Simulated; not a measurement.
# BaAgF$_{4}$: reading a single point

```
F Ag Ba
1.0
     0.00000    5.90999    0.00000
     5.90999    0.00000    0.00000
     2.95499    2.95499   -5.63262
F Ag Ba
8 2 2
Direct
  0.79800 0.29800 0.74600
  0.29800 0.45600 0.74600
  0.45600 0.95600 0.74600
  0.95600 0.79800 0.74600
  0.70200 0.54400 0.25400
  0.20200 0.70200 0.25400
  0.04400 0.20200 0.25400
  0.54400 0.04400 0.25400
  0.50000 0.00000 0.00000
  0.00000 0.50000 0.00000
  0.25000 0.25000 0.50000
  0.75000 0.75000 0.50000
```

The numbers come from plane-wave PAW DFT: PBE, no spin polarisation, 420 eV, 7×7×7 Γ-centred k points, fermi-dirac occupations (width 0.1 eV). Nothing was relaxed.

(1) Give the Bader charges.

(2) Is the cell too large or too small?

(3) Is there a gap?

(4) What is the formation energy?

(5) What do density and ELF say about some of the short contacts?

Origin: a known structure type with other elements, at an estimated volume, so it need not be a known compound. Caveats: many states at the Fermi level without spin polarisation, so a magnetic state may lie lower; the Fermi level lies in a narrow band between gaps, which spin or distortion may split.

Results:

(1) Bader charges in e: Ba +1.70, Ag +1.16, F -0.71. In the mean Ba gives up most and F takes most.

(2) The pressure is 10.0 GPa (compression positive), so with the atoms held at these fractions the cell would first expand. The principal stresses 9.4, 9.4, 11.0 GPa differ, so its shape would change too.

(3) It is a metal on this mesh, though the bands barely overlap, with about 8 states/eV a cell as the mean within 0.25 eV of the Fermi level, mostly Ag d (53 %) and F p (43 %).

(4) -2.45 eV an atom against the elements' usual phases (free molecules for gases, crystals otherwise, with no correction for O₂ or N₂), so it is bound against them; other compounds may still compete. Relaxing would lower it.

(5) F–Ag at 2.02 Å: least valence density 0.66 e/Å³ and ELF 0.14 there. Ba–F at 2.59 Å: least valence density 0.24 e/Å³ and ELF 0.09 there. Both are smooth PAW fields, read partly inside the augmentation spheres.

Timing: the run behind this (12 atoms in its input) needed 3 min on one thread (processor not recorded). The program was a development build.
